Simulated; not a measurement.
Unnamed-code input:

Unnamed-code input:
```yaml
crystal:
  lattice:
    - [3.0731970714, 0.0, 0.0]
    - [-1.5365985357, 2.6614667347, 0.0]
    - [0.0, 0.0, 3.5344196839]
  atoms:
    - { symbol: Mg, position: [0.0, 0.0, 0.0] }
    - { symbol: B, position: [0.3333333333, 0.6666666667, 0.5] }
    - { symbol: B, position: [0.6666666667, 0.3333333333, 0.5] }
kpoints:
  mp_grid: { grid: [15, 15, 12] }
basis: { xc_grid: 2 }
hamiltonian:
  xc: pbe
  pseudopotentials: { kind: paw }
scf:
  occupations: { method: gaussian, width: 0.05 }
relax:
  f_tol: 0.01
  max_steps: 60
  cell: { stress_tol: 0.03 }
output: { eigenvalues: true }
```

Output (shortened):

```
Relaxation: its limit of steps is 60 (relax.max_steps)
Pseudopotentials: kind: paw
Pseudopotential: Mg, paw, valence charge 10
Pseudopotential: B, paw, valence charge 3
Functional definition: PBE
Crystal: 3 atoms, lattice volume = 28.909 Å³
Basis set: ecut = 420 eV, 563 PW (Γ), exchange–correlation on 48×48×48 points (8 copies of the dense FFT grid, shifted against one another)
Bands: 12, of which v1, the nominal top of the filled ones, is band 8 counted from 1 (7 counted from 0)
Symmetry: 24 space group operations
Space group: P6/mmm (ITA 191), of the structure as read, at distance tolerance 3.1e-5 Å
k-points: 189 of 2700
Initial wavefunctions: pseudopotential atomic-orbital guess
Eigensolver: davidson
Functional: x = pbe(κ = 0.804, μ = 0.2195149727645171), c = pbe(β = 0.06672455060314922)
SCF iter   1: F=—  HF=-2236.022529 eV  |F-HF|=—  |Δ(HF+E_count)|=         —  Δρ=1.05e-3  dr2=1.74e-4  ethr=1.77e-3  ⟨swp⟩=5.3  Hψ=12225  notcnv=0
all-band conjugate gradients solve this SCF's bands
preconditioner: auto → none
SCF iter   2: F=—  HF=-2236.023237 eV  |F-HF|=—  |Δ(HF+E_count)|=   7.08e-4  Δρ=6.27e-4  dr2=7.69e-5  ethr=1.09e-6  ⟨swp⟩=2.8  Hψ=5704  notcnv=0
SCF iter   3: F=—  HF=-2236.023291 eV  |F-HF|=—  |Δ(HF+E_count)|=   5.47e-5  Δρ=2.16e-4  dr2=7.48e-6  ethr=4.81e-7  ⟨swp⟩=2.0  Hψ=3550  notcnv=0  defer=1
SCF iter   4: F=—  HF=-2236.023289 eV  |F-HF|=—  |Δ(HF+E_count)|=   2.20e-6  Δρ=8.43e-5  dr2=7.22e-7  ethr=4.68e-8  ⟨swp⟩=2.1  Hψ=3544  notcnv=0  defer=1
SCF iter   5: F=—  HF=-2236.023289 eV  |F-HF|=—  |Δ(HF+E_count)|=   2.02e-8  Δρ=3.09e-5  dr2=9.60e-8  ethr=4.52e-9  ⟨swp⟩=2.1  Hψ=3595  notcnv=0  defer=1
SCF iter   6: F=-2236.023289 eV  HF=-2236.023289 eV  |F-HF|=1.41e-8  |Δ(HF+E_count)|=   6.96e-8  Δρ=8.37e-6  dr2=8.44e-9  ethr=6.00e-10  ⟨swp⟩=5.2  Hψ=9894  notcnv=0
SCF 1 converged in 6 iterations: F = -2236.023289 eV  dr2 = 8.44e-9
relax step   1: F+E_penalty+E_count = -2236.02328911 eV  Δ(F+E_penalty+E_count) = +0.000e0 eV  max|allowed force component| = 1.758e-16 eV/Å  Δτ_max = 0.0000 Å  P = -0.138 GPa  Ω = 28.909 Å³  (6 SCF iters, dr2 threshold 1.00e-7 eV, accepted)
density extrapolation: transplant  |δρ|_rms = 4.785e-2 e/Å³  SAD shift = 1.164e-3 e/Å³
Crystal: 3 atoms, lattice volume = 28.900 Å³
Initial density: handed on by an earlier stage of this run
Initial wavefunctions: those handed on with the density
iter 1 solved again at ethr=1.69e-8 eV; its pass at ethr=3.10e-3 eV (dr2=2.71e-6 eV) is discarded
SCF iter   1: F=—  HF=-2236.023302 eV  |F-HF|=—  |Δ(HF+E_count)|=         —  Δρ=8.88e-5  dr2=3.05e-6  ethr=1.69e-8  ⟨swp⟩=2.0  Hψ=14915  notcnv=0
preconditioner: auto → none
SCF iter   2: F=-2236.023329 eV  HF=-2236.023329 eV  |F-HF|=1.88e-8  |Δ(HF+E_count)|=   2.74e-5  Δρ=2.13e-5  dr2=6.02e-8  ethr=9.95e-10  ⟨swp⟩=3.7  Hψ=9260  notcnv=0
SCF 2 converged in 2 iterations: F = -2236.023329 eV  dr2 = 6.02e-8
relax step   2: F+E_penalty+E_count = -2236.02332947 eV  Δ(F+E_penalty+E_count) = -4.036e-5 eV  max|allowed force component| = 9.252e-17 eV/Å  Δτ_max = 0.0000 Å  P = -0.050 GPa  Ω = 28.900 Å³  energy of the carried Pulay correction = +1.296e-5 eV  (2 SCF iters, dr2 threshold 1.59e-7 eV, accepted)
density extrapolation: transplant  |δρ|_rms = 4.788e-2 e/Å³  SAD shift = 2.678e-4 e/Å³
Crystal: 3 atoms, lattice volume = 28.894 Å³
iter 1 solved again at ethr=2.63e-9 eV; its pass at ethr=3.10e-3 eV (dr2=4.20e-7 eV) is discarded
SCF iter   1: F=—  HF=-2236.023310 eV  |F-HF|=—  |Δ(HF+E_count)|=         —  Δρ=3.74e-5  dr2=4.08e-7  ethr=2.63e-9  ⟨swp⟩=2.0  Hψ=13759  notcnv=0
preconditioner: auto → none
SCF iter   2: F=—  HF=-2236.023338 eV  |F-HF|=—  |Δ(HF+E_count)|=   2.82e-5  Δρ=1.24e-5  dr2=2.06e-8  ethr=2.55e-9  ⟨swp⟩=2.0  Hψ=2903  notcnv=0
SCF iter   3: F=-2236.023338 eV  HF=-2236.023338 eV  |F-HF|=1.15e-9  |Δ(HF+E_count)|=   2.48e-9  Δρ=5.44e-6  dr2=3.30e-9  ethr=4.18e-11  ⟨swp⟩=4.0  Hψ=6927  notcnv=0
SCF 3 converged in 3 iterations: F = -2236.023338 eV  dr2 = 3.30e-9
relax step   3: F+E_penalty+E_count = -2236.02333794 eV  Δ(F+E_penalty+E_count) = -8.469e-6 eV  max|allowed force component| = 1.110e-16 eV/Å  Δτ_max = 0.0000 Å  P = -0.017 GPa  Ω = 28.894 Å³  energy of the carried Pulay correction = +2.010e-5 eV  (3 SCF iters, dr2 threshold 6.69e-9 eV, accepted)
Crystal: 3 atoms, lattice volume = 28.894 Å³
Initial wavefunctions: pseudopotential atomic-orbital guess (no wavefunctions were taken with the density)
iter 1 solved again at ethr=4.65e-8 eV; its pass at ethr=3.10e-3 eV (dr2=7.44e-6 eV) is discarded
SCF iter   1: F=—  HF=-2236.023290 eV  |F-HF|=—  |Δ(HF+E_count)|=         —  Δρ=6.54e-6  dr2=4.25e-9  ethr=4.65e-8  ⟨swp⟩=3.3  Hψ=18904  notcnv=0
preconditioner: auto → none
SCF iter   2: F=—  HF=-2236.023318 eV  |F-HF|=—  |Δ(HF+E_count)|=   2.84e-5  Δρ=3.16e-6  dr2=7.83e-10  ethr=2.66e-11  ⟨swp⟩=2.3  Hψ=3870  notcnv=0
SCF iter   3: F=—  HF=-2236.023318 eV  |F-HF|=—  |Δ(HF+E_count)|=  9.74e-10  Δρ=7.90e-7  dr2=1.61e-10  ethr=4.90e-12  ⟨swp⟩=2.3  Hψ=3198  notcnv=0
SCF iter   4: F=-2236.023318 eV  HF=-2236.023318 eV  |F-HF|=1.82e-12  |Δ(HF+E_count)|=  1.55e-11  Δρ=1.26e-7  dr2=2.78e-12  ethr=1.00e-12  ⟨swp⟩=4.0  Hψ=9926  notcnv=0
SCF 4 converged in 4 iterations: F = -2236.023318 eV  dr2 = 2.78e-12
relax step   4: F+E_penalty+E_count = -2236.02331823 eV  Δ(F+E_penalty+E_count) = +1.971e-5 eV  max|allowed force component| = 1.295e-16 eV/Å  Δτ_max = 0.0000 Å  P = -0.017 GPa  Ω = 28.894 Å³  stress off target by 2.00e-2 GPa  SCF on the basis re-selected at this cell (its energy is not comparable with the rows above)  (4 SCF iters)
basis re-selected at this cell: Δ(F+E_penalty+E_count) = +1.971e-5 eV, ΔP =  0.000 GPa vs the last step
the relaxation is at rest under the 24 symmetry operations that the run kept from its start: a minimum is not shown …
SCF converged after 4 iterations
Stability not checked (too_few_readings)
Free energy (F): -2236.023318 eV
Harris-Foulkes:  -2236.023318 eV  (|F-HF|=1.82e-12)
Internal energy: -2236.022587 eV  (E = F + TS)
E sigma→0 (E₀):  -2236.022952 eV
Entropy (-TS):   -0.000731 eV (-0.244 meV/atom)
Fermi energy:    9.273681 eV
--- Per-component energies (eV) ---
  E_band       = -292.867795
  E_kinetic    = 174.026579
  E_local      = -1519.079879  (includes V_loc(G=0)·N_el)
  E_nonlocal   = 118.107857
  E_hartree    = 540.613121
  E_xc         = -94.223463
  E_vxc        = -115.010007  (∫ρ·V_xc dr)
  E_paw        = -448.995779  (= ΣΔE_a)
  E_vpaw       = -32.138599  (= ΣTr[D̂ρ^β])
  E_aug_tail   = -0.000012  (compensation charges beyond the density's cutoff)
  E_ewald      = -1006.471010
  E_smearing   = -0.000731  (= −TS)
  E_closure    =  0.000000  (closes the sum)
  Σ components = -2236.023318   (vs F -2236.023318, Δ=0.00e0)
  [band-id]    e_kinetic+e_local+e_nonlocal+2·e_hartree+e_vxc+e_vpaw+e_augmentation_tail = -292.867820   (vs E_band -292.867795, Δ=-2.53e-5)
--- Forces (eV/Å), atoms counted from 1 ---
  atom   1  Mg     0.00000000     0.00000000     0.00000000
  atom   2  B      0.00000000     0.00000000     0.00000000
  atom   3  B      0.00000000     0.00000000     0.00000000
  max |Σ_I F_I| component: 7.40e-17 eV/Å
--- Stress (GPa, compression-positive) ---
       -0.016170       0.000000       0.000000
        0.000000      -0.016170       0.000000
        0.000000       0.000000      -0.020025
  P = ⅓ Tr σ = -0.0175 GPa (-0.175 kbar)
  The stress holds the Pulay correction. Without it, at fixed plane waves, as pw.x and ABINIT print it: P = -0.1993 GPa
  The stress includes an estimate of the error left by incomplete SCF convergence (largest component  0.0000 GPa; it does not cover the PAW one-centre terms).
--- Band table (eV; the first three rows and the last of 189) ---
  k-point 0: bands = ["-65.9030", "-32.6512", "-32.6512", "-32.6349", "-3.1636", "6.2657", "9.6824", "9.6824", "10.8249", "15.6860", "15.6860", "17.5335"]
  k-point 1: bands = ["-65.9030", "-32.6512", "-32.6512", "-32.6354", "-3.1040", "5.7843", "9.7049", "9.7049", "11.4459", "15.7053", "15.7053", "17.5205"]
  k-point 2: bands = ["-65.9030", "-32.6511", "-32.6511", "-32.6367", "-2.9302", "4.7802", "9.7676", "9.7676", "12.8674", "15.7594", "15.7594", "17.4852"]
  k-point 188: bands = ["-65.8988", "-32.6791", "-32.6791", "-32.6345", "2.9039", "2.9039", "4.0901", "7.2987", "7.2987", "12.8763", "21.0022", "21.2951"]
  band table: 12 of 12 bands, residual norms ≤ 1.0e-3 eV
--- Relaxed structure (3 steps of the walk, 3 accepted, 1 SCFs on fresh bases) ---
  F+E_penalty+E_count = -2236.02331823 eV   max|allowed force component| = 1.295e-16 eV/Å   (the final SCF, on the basis selected at the relaxed cell)
to start a new deck from the relaxed geometry:
  cell:  # Å, volume = 28.8938 Å³
    - [3.0715923898350046, 0.0, 0.0]
    - [-1.5357961949175023, 2.6600770396680686, 0.0]
    - [0.0, 0.0, 3.5362870266192705]
  atoms:
    - { symbol: Mg, position: [0.0, 0.0, 0.0] }
    - { symbol: B, position: [0.3333333333333333, 0.6666666666666666, 0.5] }
    - { symbol: B, position: [0.6666666666666666, 0.3333333333333333, 0.5] }
```

Cost: roughly 14 core-seconds on shared cores.

The cell was relaxed with PBE under the symmetry of its start.

Potentials: the later of the program's two PAW sets.

The unnamed code is a plane-wave DFT program.
